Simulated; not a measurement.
# Two states of FeP

```
Fe P
1.0
     4.99341    2.49671    2.49671
     2.49671    4.99341    2.49671
     2.49671    2.49671    4.99341
Fe P
2 2
Direct
  0.00000 0.00000 0.00000
  0.50000 0.50000 0.50000
  0.25000 0.25000 0.25000
  0.75000 0.75000 0.75000
```

Method: LDA, with U_eff = 2.0 eV on Fe d (all-electron-ortho-atomic projectors); PAW, plane waves to 420 eV, 6×6×6 Γ-centred mesh, fermi-dirac occupations (width 0.0268 eV), atoms fixed.

State A: Fe1 up, Fe2 up (collinear spin). State B: Fe1 up, Fe2 down (collinear spin).

**Question.** Compare the two self-consistent states.

**Answer.** State A is lower by 25.0 meV an atom at zero smearing; in free energy at this smearing B lies +24.3 meV an atom from A.

```csv
state,free energy (meV/atom),largest moment in a small sphere (μB),net moment (μB/cell),gap on mesh (eV),pressure (GPa),largest force (eV/Å)
A,0.0,2.83,5.77,metal,-15.4,0.03
B,24.3,3.07,0.00,metal,-12.4,0.00
```

Origin: a known structure type with other elements, at an estimated volume, so it need not be a known compound. Caveats: the k mesh is coarse if the cell is a metal; atoms or cell far from equilibrium.

Of two timed runs behind this (inputs of 4 atoms), the shorter took 53 s of wall time and the longer 58 s, on one thread (processor not recorded). The program was a development build.
